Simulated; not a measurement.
An input:

Input:
```yaml
crystal:
  lattice:
    - [-2.0174081418, 2.0174081418, 5.1246746582]
    - [2.0174081418, -2.0174081418, 5.1246746582]
    - [2.0174081418, 2.0174081418, -5.1246746582]
  atoms:
    - { symbol: Y, position: [0.0, 0.0, 0.0] }
    - { symbol: Cu, position: [0.75, 0.25, 0.5] }
    - { symbol: Cu, position: [0.25, 0.75, 0.5] }
    - { symbol: Ge, position: [0.6196070452, 0.6196070452, 0.0] }
    - { symbol: Ge, position: [0.3803929548, 0.3803929548, 0.0] }
kpoints:
  mp_grid: { grid: [14, 14, 14] }
  band_path:
    path:
      - [[0.0, 0.0, 0.0], [0.0, 0.0, 0.5], [0.25, 0.25, 0.25], [0.0, 0.5, 0.0], [0.0, 0.0, 0.0], [0.5, 0.5, -0.5], [0.2887431518, 0.7112568482, -0.2887431518]]  # Γ-X-P-N-Γ-M-S
      - [[-0.2887431518, 0.2887431518, 0.2887431518], [0.0, 0.0, 0.0]]  # S_0-Γ
      - [[0.0, 0.0, 0.5], [-0.0774863037, 0.0774863037, 0.5]]  # X-R
      - [[0.5, 0.5, -0.0774863037], [0.5, 0.5, -0.5]]  # G-M
    npoints: 12
hamiltonian:
  xc: r2scan
  pseudopotentials: { paw: { folder: ./paw }, kind: paw }
scf:
  n_extra_bands: 10
  convergence: { dr2_threshold: 0.0000000001 }
  occupations: { method: gaussian, width: 0.05 }
checkpoint: { write: metal.run }
output:
  forces: true
  stress: true
  eigenvalues: true
  cutoff_correction: 700 eV
  dos:
    e_range: [-15.0, 12.0]
    de: 0.05
    nscf_kmesh: { grid: [22, 22, 22] }
    projected: { site_lists: { cell: [Cu, Ge, Y] } }
```

How many symmetry operations and irreducible k-points will the run report?

16 operations, 244 of 2744 k-points.

With a cutoff of 500 eV, how many plane waves at Γ?

2115.

It took about 6 core-minutes (a rough figure) on shared server cores.

Space group I4/mmm. The workflow started from a Materials Project entry (that database holds measured and hypothetical structures alike); the Crystallography Open Database copy checked does not list it. Its standing as an ambient phase is unchecked. Symmetry was held in the r²SCAN relaxation; its stability against distortions is not shown here. No spin polarisation was allowed.

Potentials: the earlier of the program's two PAW sets. The files were generated under PBE; for other functionals the program regenerates the frozen cores, and for LDA and PBEsol the local potential too.

The program is a plane-wave DFT code.
